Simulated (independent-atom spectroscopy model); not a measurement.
X-ray reflectivity of Fe / Al₂O₃

Simulated: specular X-ray reflectivity by Parratt recursion with Névot-Croce roughness and Henke factors; no beam divergence or background; θ is the grazing angle of incidence, not 2θ. Photon energy 8047.8 eV; layers from the top.

| layer | density (g/cm³) | thickness (nm) | roughness of its top (nm) |
| --- | --- | --- | --- |
| Fe | 7.39 | 5.2 | 0.78 |
| Al₂O₃ | 3.95 | substrate | 0.3 |

| θ (°) | log₁₀ R |
| --- | --- |
| 0.1 | -0.03 |
| 0.15 | -0.05 |
| 0.2 | -0.08 |
| 0.25 | -0.11 |
| 0.3 | -0.38 |
| 0.35 | -0.63 |
| 0.4 | -0.83 |
| 0.45 | -1.03 |
| 0.5 | -1.22 |
| 0.55 | -1.43 |
| 0.6 | -1.64 |
| 0.65 | -1.88 |
| 0.7 | -2.14 |
| 0.75 | -2.43 |
| 0.8 | -2.77 |
| 0.85 | -3.18 |
| 0.9 | -3.66 |
| 0.95 | -4.07 |
| 1 | -3.98 |
| 1.05 | -3.76 |
| 1.1 | -3.62 |
| 1.15 | -3.55 |
| 1.2 | -3.54 |
| 1.25 | -3.57 |
| 1.3 | -3.63 |
| 1.35 | -3.73 |
| 1.4 | -3.85 |
| 1.45 | -4.01 |
| 1.5 | -4.20 |
| 1.55 | -4.42 |
| 1.6 | -4.69 |
| 1.65 | -5.01 |
| 1.7 | -5.32 |
| 1.75 | -5.49 |
| 1.8 | -5.42 |
| 1.85 | -5.28 |
| 1.9 | -5.18 |
| 1.95 | -5.12 |
| 2 | -5.09 |
| 2.05 | -5.10 |

The reflectivity stays below one half from 0.3° on. Away from its ends the grid shows 2 minima deeper than 0.02 in log₁₀ R, and log₁₀ R is -5.1 at 2.05°.
